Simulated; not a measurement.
Two inputs for Cs3Zr2P5S18

This input was run with an electronic-structure code:

```yaml
crystal:
  lattice:
    - [4.7634422157, -5.05880372, 0.0]
    - [4.7634422157, 5.05880372, 0.0]
    - [-2.8966115806, 0.0, 34.2797345255]
  atoms:
    - { symbol: Cs, position: [0.27957175, 0.47338071, 0.86390536] }
    - { symbol: Cs, position: [0.47338071, 0.27957175, 0.36390536] }
    - { symbol: Cs, position: [0.77381647, 0.99381949, 0.56889827] }
    - { symbol: Cs, position: [0.99381949, 0.77381647, 0.06889827] }
    - { symbol: Cs, position: [0.65915538, 0.93978074, 0.75409775] }
    - { symbol: Cs, position: [0.93978074, 0.65915538, 0.25409775] }
    - { symbol: Zr, position: [0.34842381, 0.5243587, 0.65396395] }
    - { symbol: Zr, position: [0.5243587, 0.34842381, 0.15396395] }
    - { symbol: Zr, position: [0.5380961, 0.12437584, 0.96396651] }
    - { symbol: Zr, position: [0.12437584, 0.5380961, 0.46396651] }
    - { symbol: P, position: [0.15702956, 0.64991653, 0.73729351] }
    - { symbol: P, position: [0.64991653, 0.15702956, 0.23729351] }
    - { symbol: P, position: [0.80193263, 0.43382841, 0.6732432] }
    - { symbol: P, position: [0.43382841, 0.80193263, 0.1732432] }
    - { symbol: P, position: [0.2619176, 0.55970719, 0.55858847] }
    - { symbol: P, position: [0.55970719, 0.2619176, 0.05858847] }
    - { symbol: P, position: [0.74726253, 0.19187347, 0.8808107] }
    - { symbol: P, position: [0.19187347, 0.74726253, 0.3808107] }
    - { symbol: P, position: [0.07422066, 0.01375124, 0.94519292] }
    - { symbol: P, position: [0.01375124, 0.07422066, 0.44519292] }
    - { symbol: S, position: [0.88214439, 0.48136568, 0.73355925] }
    - { symbol: S, position: [0.48136568, 0.88214439, 0.23355925] }
    - { symbol: S, position: [0.16048681, 0.79461204, 0.78794939] }
    - { symbol: S, position: [0.79461204, 0.16048681, 0.28794939] }
    - { symbol: S, position: [0.1755805, 0.80736856, 0.68964273] }
    - { symbol: S, position: [0.80736856, 0.1755805, 0.18964273] }
    - { symbol: S, position: [0.69871117, 0.68333442, 0.65488467] }
    - { symbol: S, position: [0.68333442, 0.69871117, 0.15488467] }
    - { symbol: S, position: [0.58157933, 0.22952889, 0.66865232] }
    - { symbol: S, position: [0.22952889, 0.58157933, 0.16865232] }
    - { symbol: S, position: [0.26714019, 0.77521618, 0.60169339] }
    - { symbol: S, position: [0.77521618, 0.26714019, 0.10169339] }
    - { symbol: S, position: [0.99217856, 0.4894907, 0.53377446] }
    - { symbol: S, position: [0.4894907, 0.99217856, 0.03377446] }
    - { symbol: S, position: [0.51856241, 0.00705243, 0.88950265] }
    - { symbol: S, position: [0.00705243, 0.51856241, 0.38950265] }
    - { symbol: S, position: [0.35764165, 0.45483681, 0.72840871] }
    - { symbol: S, position: [0.45483681, 0.35764165, 0.22840871] }
    - { symbol: S, position: [0.27289257, 0.81597857, 0.95002708] }
    - { symbol: S, position: [0.81597857, 0.27289257, 0.45002708] }
    - { symbol: S, position: [0.41858133, 0.63889436, 0.51334892] }
    - { symbol: S, position: [0.63889436, 0.41858133, 0.01334892] }
    - { symbol: S, position: [0.74789059, 0.38037296, 0.92806149] }
    - { symbol: S, position: [0.38037296, 0.74789059, 0.42806149] }
    - { symbol: S, position: [0.20420437, 0.27458683, 0.96401356] }
    - { symbol: S, position: [0.27458683, 0.20420437, 0.46401356] }
    - { symbol: S, position: [0.92969624, 0.84516532, 0.47545623] }
    - { symbol: S, position: [0.84516532, 0.92969624, 0.97545623] }
    - { symbol: S, position: [0.3750721, 0.33749844, 0.58664383] }
    - { symbol: S, position: [0.33749844, 0.3750721, 0.08664383] }
    - { symbol: S, position: [0.01598051, 0.33058282, 0.64226954] }
    - { symbol: S, position: [0.33058282, 0.01598051, 0.14226954] }
    - { symbol: S, position: [0.99806863, 0.02316222, 0.88462865] }
    - { symbol: S, position: [0.02316222, 0.99806863, 0.38462865] }
    - { symbol: S, position: [0.76221851, 0.30752508, 0.83025448] }
    - { symbol: S, position: [0.30752508, 0.76221851, 0.33025448] }
kpoints:
  mp_grid: { grid: [4, 4, 1] }
scf:
  occupations: { method: fermi_dirac, width: 0.02 }
  max_iter: 50
hamiltonian:
  xc: pbe
  pseudopotentials: { kind: paw }
output:
  forces: true
  stress: true
  populations: true
  efg:
    quadrupole_moments_barn: { Cs: -0.00343, Zr: -0.176, S: -0.0694 }
    contact_densities: true
basis:
  ecutwfc: "50 eV"
```

```sh
dft run input.yaml --threads 1 --pin off --max-ram 3072MiB --backend cpu --events-out ev --progress --plain --runs-dir out
```

It converged. Of its output the block on the nuclei alone is shown, without the SCF iterations, energies, forces and stress (one atom of each set, the first 14 sets):

```
--- PAW observables at the nuclei: V_zz in 10²¹ V/m², potentials from the cell's mean, atoms counted from 1 ---
  atom   1  Cs V_zz =    -2.428245   η = 0.7587   by run symmetry: allowed   C_q = +0.2014 MHz
            electrostatic potential = -9368.643305 V   contact ρ = none
  atom   3  Cs V_zz =    -2.512194   η = 0.4623   by run symmetry: allowed   C_q = +0.2084 MHz
            electrostatic potential = -9368.432531 V   contact ρ = none
  atom   5  Cs V_zz =    +3.087945   η = 0.8249   by run symmetry: allowed   C_q = -0.2561 MHz
            electrostatic potential = -9368.583426 V   contact ρ = none
  atom   7  Zr V_zz =    +2.707728   η = 0.7960   by run symmetry: allowed   C_q = -11.5232 MHz
            electrostatic potential = -5839.047049 V   contact ρ = none
  atom   9  Zr V_zz =    -2.011728   η = 0.9422   by run symmetry: allowed   C_q = +8.5612 MHz
            electrostatic potential = -5839.075646 V   contact ρ = none
  atom  11  P  V_zz =    +4.709939   η = 0.8077   by run symmetry: allowed
            electrostatic potential = -1487.472206 V   contact ρ = 16007.453883 e/Å³
  atom  13  P  V_zz =    +2.340796   η = 0.5768   by run symmetry: allowed
            electrostatic potential = -1487.165599 V   contact ρ = 16007.728322 e/Å³
  atom  15  P  V_zz =    -1.372764   η = 0.4204   by run symmetry: allowed
            electrostatic potential = -1487.423852 V   contact ρ = 16006.901149 e/Å³
  atom  17  P  V_zz =    +4.207909   η = 0.8971   by run symmetry: allowed
            electrostatic potential = -1487.567711 V   contact ρ = 16007.409833 e/Å³
  atom  19  P  V_zz =    +2.603452   η = 0.3517   by run symmetry: allowed
            electrostatic potential = -1487.293356 V   contact ρ = 16007.652340 e/Å³
  atom  21  S  V_zz =    -5.876094   η = 0.5754   by run symmetry: allowed   C_q = +9.8606 MHz
            electrostatic potential = -1618.141250 V   contact ρ = none
  atom  23  S  V_zz =    +3.324029   η = 0.2062   by run symmetry: allowed   C_q = -5.5780 MHz
            electrostatic potential = -1619.182054 V   contact ρ = none
  atom  25  S  V_zz =    +4.264278   η = 0.5472   by run symmetry: allowed   C_q = -7.1558 MHz
            electrostatic potential = -1619.012585 V   contact ρ = none
  atom  27  S  V_zz =    +5.112763   η = 0.5822   by run symmetry: allowed   C_q = -8.5796 MHz
            electrostatic potential = -1619.147289 V   contact ρ = none
```

Q: Can these gradients be trusted, and how do they compare with a run on standard settings?

A: No. Against the standard input the change is `basis.ecutwfc`: not typed → 50 eV; `scf.max_iter`: not typed → 50. A site carries the number of its first atom; V_zz in 10²¹ V/m².

| site | atom | V_zz standard | η standard | V_zz here | η here |
| --- | --- | --- | --- | --- | --- |
| Cs1 | 1 | -2.30 | 0.87 | -2.43 | 0.76 |
| Cs3 | 3 | -2.72 | 0.61 | -2.51 | 0.46 |
| P11 | 11 | 4.46 | 0.53 | 4.71 | 0.81 |
| P13 | 13 | 2.35 | 0.23 | 2.34 | 0.58 |
| P17 | 17 | 4.08 | 0.54 | 4.21 | 0.90 |
| S21 | 21 | -20.0 | 0.61 | -5.88 | 0.58 |
| S27 | 27 | 17.58 | 0.21 | 5.11 | 0.58 |
| S29 | 29 | 17.20 | 0.44 | 4.07 | 0.19 |
| S33 | 33 | 16.39 | 0.37 | 4.43 | 0.32 |
| S35 | 35 | 15.99 | 0.36 | 4.24 | 0.31 |
| S37 | 37 | 15.92 | 0.34 | 4.41 | 0.34 |
| S39 | 39 | 17.14 | 0.42 | 4.07 | 0.29 |
| S41 | 41 | 15.96 | 0.33 | 4.72 | 0.47 |
| S45 | 45 | 17.34 | 0.18 | 4.86 | 0.70 |
| S47 | 47 | 18.51 | 0.17 | 4.91 | 0.47 |
| S51 | 51 | 18.56 | 0.14 | 4.80 | 0.54 |
| S53 | 53 | -20.3 | 0.59 | -5.98 | 0.54 |
| S55 | 55 | 17.32 | 0.05 | 3.24 | 0.31 |

The largest change of V_zz along a kept axis is on S53, from -20.3 to -5.98. In per cent, |V_zz| changes by -8 to +5 on Cs, 0 to +6 on P, -81 to -70 on S (all sites that start above 0.5, bar those whose gradient vanishes or changes sign or whose main axis turns by over 40°). Where |V_zz| stays above 0.1 and the axes keep their order, η moves most on P17, from 0.54 to 0.90. On S51, S47, S27, S45, S29, S39, S33, S35 and 6 more sites (not all in the table) V_xx and V_yy change places (or their axes turn by over 50°), so the two values of η hide a larger change. On Zr7, Zr9, Cs5, P15 (not in the table) the largest principal value lies along another axis in the second run, so the two V_zz can't be compared directly. The table leaves out 10 of the 28 sites, with |V_zz| up to 17.24; their tensors move by 13.93 at most along any direction. The statements above cover all sites. At these positions the changed run has forces up to 5.7 eV/Å, so its atoms aren't at their own equilibrium. SCF iterations: 9 and 16. New warnings: cutoff below recommended, net force over tolerance. The changed input holds a cutoff far too low, so its numbers aren't properties of the crystal.

On the reference run: The largest force is 0.5 eV/Å, so the atoms aren't at the calculated equilibrium and relaxing them would move these values. Without spin–orbit coupling (the program notes it for Cs and Zr) the gradients can shift by some per cent, and by up to a factor of two, as the program warns.

Cost: of two timed runs behind this (inputs of 56 atoms), the shorter took 2.8 min of wall time and the longer 33 min, on one thread of AMD EPYC (Zen 3). The hosts were shared with other jobs. The program was a development build.
